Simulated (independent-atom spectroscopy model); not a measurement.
Mg₂GeSe₄: photoelectron survey

Material: Mg₂GeSe₄, density 4.32 g/cm³ (from a DFT-relaxed cell). Simulated without chemical shifts from Dirac-Slater cross sections, dipole angular factors and TPP-2M paths; analyser transmission is flat. The TPP-2M gap parameter is set to 0, which shortens the paths if the solid is an insulator. At this photon energy non-dipole terms are ignored and TPP-2M is extrapolated. Listed are full shells bound by more than 14 eV, with kinetic energy above 150 eV and area above 1 % of the strongest (a doublet is listed only if both partners pass the cuts on binding and kinetic energy, and then whole if its stronger partner passes 1 %); Auger lines and the 2s levels of N, O and F are left out, and shallow levels are bands in real solids.

Input settings:

```yaml
task: "xps"
elements: ["Mg", "Ge", "Se"]
counts: [2, 1, 4]
density: 4.32   # g/cm^3
photon_energy: 2984.3   # eV
source_analyser_angle: 54.7   # deg
valence_electrons: 32
tpp_gap_parameter: 0.0   # eV
```

Conditions: photon energy 2984.3 eV, 54.7° between source and analyser.

```
binding energy (eV)  assignment  relative intensity
               54.6    Se 3d5/2                 4.1
               55.5    Se 3d3/2                 2.9
               88.6       Mg 2s                 1.8
              120.8    Ge 3p3/2                 3.6
              124.9    Ge 3p1/2                 1.9
              160.7    Se 3p3/2                18.9
              166.5    Se 3p1/2                10.1
              180.1       Ge 3s                 2.8
              229.6       Se 3s                13.1
             1217.0    Ge 2p3/2                21.5
             1248.1    Ge 2p1/2                11.2
             1303.0       Mg 1s                21.4
             1414.6       Ge 2s                10.7
             1433.9    Se 2p3/2               100.0
             1474.3    Se 2p1/2                52.0
             1652.0       Se 2s                42.6
```

Question: How do the shares of the listed intensity compare with the atomic fractions?

Answer: Se: 76.5 % of the intensity, 57.1 % of the atoms; Ge: 16.2 % of the intensity, 14.3 % of the atoms; Mg: 7.3 % of the intensity, 28.6 % of the atoms. Subshell cross sections and mean free paths differ from peak to peak.
